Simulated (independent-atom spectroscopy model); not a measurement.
# Ion backscattering of K₂FeAgF₆

Material: K₂FeAgF₆, density 3.55 g/cm³ (from a DFT-relaxed cell). Calculated for a thin film: kinematic factor at the mean atomic weight, Rutherford cross section in the laboratory frame with L'Ecuyer screening, area = atoms × cross section. Energy loss, isotope splitting and nuclear resonances are left out, resolution is ideal, and atoms about as light as the ion give no peak.

Input settings:

```yaml
task: "rbs"
elements: ["K", "Fe", "Ag", "F"]
counts: [2, 1, 1, 6]
density: 3.55   # g/cm^3
ion: "He"
ion_energy: 1.5   # MeV
scattering_angle: 160   # deg
```

Conditions: 1.5 MeV ⁴He ions, scattering angle 160°.

```
energy (keV)  assignment  relative intensity  kinematic factor  cross section (b/sr)
         654           F                20.5            0.4360                 0.182
        1007           K                32.4            0.6713                 0.864
        1135          Fe                30.6            0.7569                  1.63
        1299          Ag               100.0            0.8659                  5.33
```

**Question.** How do the shares of the listed intensity compare with the atomic fractions?

**Answer.** Ag: 54.5 % of the intensity, 10.0 % of the atoms; K: 17.7 % of the intensity, 20.0 % of the atoms; Fe: 16.7 % of the intensity, 10.0 % of the atoms; F: 11.2 % of the intensity, 60.0 % of the atoms. The Rutherford cross section grows roughly as Z².
